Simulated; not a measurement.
WN:
```cif
data_NW
_chemical_formula_sum 'N1 W1'
_space_group_name_H-M_alt 'P-6m2'
_space_group_IT_number 187
_space_group_name_Hall 'P -6 2'
_cell_length_a 2.82608
_cell_length_b 2.82608
_cell_length_c 2.85922
_cell_angle_alpha 90.000
_cell_angle_beta 90.000
_cell_angle_gamma 120.000
loop_
_atom_site_label
_atom_site_type_symbol
_atom_site_symmetry_multiplicity
_atom_site_Wyckoff_symbol
_atom_site_fract_x
_atom_site_fract_y
_atom_site_fract_z
_atom_site_occupancy
N1 N 1 a 0.00000 0.00000 0.00000 1
W1 W 1 d 0.33333 0.66667 0.50000 1
```

Relaxed with LDA.

Problem. Decompose the optical modes at the zone centre into irreducible representations, and say which are infrared and Raman allowed.

Solution. Point group -6m2: Γ_opt = A2'' + E'. Infrared: A2'', E'. Raman: E'.

Problem. Assign frequencies (DFPT, plane-wave PAW LDA).

Solution. E' 478, A2'' 492 cm⁻¹.

The workflow started from an entry of the Crystallography Open Database (COD), which files this formula under 2 space groups. Whether it is the stable phase at ambient conditions was not checked. The cell was relaxed with LDA under the symmetry of its start; of distortions, only those at the zone centre were tested. The run is not spin-polarised. With an odd number of electrons in the cell and no spin polarisation, the count alone makes it a metal. As this level gives no gap, phonon frequencies hold no LO–TO term and depend on the k-mesh and smearing (Fermi–Dirac, 0.1 eV here). Spin–orbit coupling is left out wherever it is not named.

Potentials: the later of the program's two PAW sets.
